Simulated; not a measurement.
Q: Each is relaxed and computed with an electronic-structure code at the PBEsol level (PAW). Which is the only one with a gap?
(A) Zr2C, P4/nmm (Zr on 2a, Zr on 2c, C on 2c)
(B) Co2Si, P4/nmm (Co on 2a, Co on 2c, Si on 2c)
(C) Cu3Sb, P6/mmm (Sb on 1a, Cu on 1b, Cu on 2c)
(D) BaCuSF, P4/nmm (Ba on 2c, Cu on 2b, S on 2c, F on 2a)

A: D, BaCuSF, P4/nmm (Ba on 2c, Cu on 2b, S on 2c, F on 2a). BaCuSF: gap 1.48 eV (direct); Zr2C: metal; Cu3Sb: metal; Co2Si: metal. Spin orders computed, not proven ground states: Co2Si, P4/nmm (Co on 2a, Co on 2c, Si on 2c) ferromagnetic. Constructed cells (a structure type filled with these elements, in neither database checked): Zr2C, P4/nmm (Zr on 2a, Zr on 2c, C on 2c); Co2Si, P4/nmm (Co on 2a, Co on 2c, Si on 2c). Typed or built starts, not in the databases checked: Cu3Sb, P6/mmm (Sb on 1a, Cu on 1b, Cu on 2c). Standing as an ambient phase not checked: BaCuSF, P4/nmm (Ba on 2c, Cu on 2b, S on 2c, F on 2a). Unstable at this level: Cu3Sb, P6/mmm (Sb on 1a, Cu on 1b, Cu on 2c). All cells were relaxed under the symmetry of their starts (and spin orders); stability against distortions was not tested throughout. Rows with no word on spin ran without spin polarisation. Scalar-relativistic: spin–orbit coupling is off unless named, which matters more the heavier the elements.

Potentials: the earlier of the program's two PAW sets. The files were generated under PBE; for other functionals the program regenerates the frozen cores, and for LDA and PBEsol the local potential too.
